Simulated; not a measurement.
Notes on YCo3B2

```xyz
6
Lattice="5.0005 0.0000 0.0000 -2.5003 4.3306 0.0000 0.0000 0.0000 3.0811" Properties=species:S:1:pos:R:3 pbc="T T T"
Y     0.0000    0.0000    0.0000
B    -0.0003    2.8872    0.0000
B     2.5000    1.4434    0.0000
Co    2.5003    0.0000    1.5406
Co    1.2501    2.1653    1.5406
Co   -1.2501    2.1653    1.5406
```

Method: r2SCAN, no spin polarisation; PAW, plane waves to 500 eV, 6×6×8 Γ-centred mesh, methfessel-paxton occupations (width 0.0121 eV), atoms fixed.

**Question.** Is there a gap?

**Answer.** It is a metal, with about 3.9 states/eV a cell as the mean within 0.25 eV of the Fermi level, mostly Co d (75 %).

**Question.** What do density and ELF say about some of the short contacts?

**Answer.** B–Co at 2.11 Å: least valence density 0.52 e/Å³ and ELF 0.50 there. Y–B at 2.89 Å: least valence density 0.17 e/Å³ and ELF 0.11 there. Y–Co at 2.94 Å: least valence density 0.19 e/Å³ and ELF 0.12 there. These are pseudo-fields; inside the PAW spheres they differ from the all-electron ones.

**Question.** What does the stress say?

**Answer.** The pressure is -8.2 GPa (compression positive), so with the atoms held at these fractions the cell would first shrink. The principal stresses -11.6, -6.5, -6.5 GPa differ, so its shape would change too.

**Question.** Give the Bader charges.

**Answer.** Bader charges in e: Y +1.67, Co -0.22, B -0.51. In the mean Y gives up most and B takes most.

Origin: a known structure type with other elements, at an estimated volume, so it need not be a known compound. Caveats: no spin polarisation, so a magnetic state may lie lower.

The run behind this (6 atoms in its input) took 64 s on one thread (processor not recorded). The program was a development build.
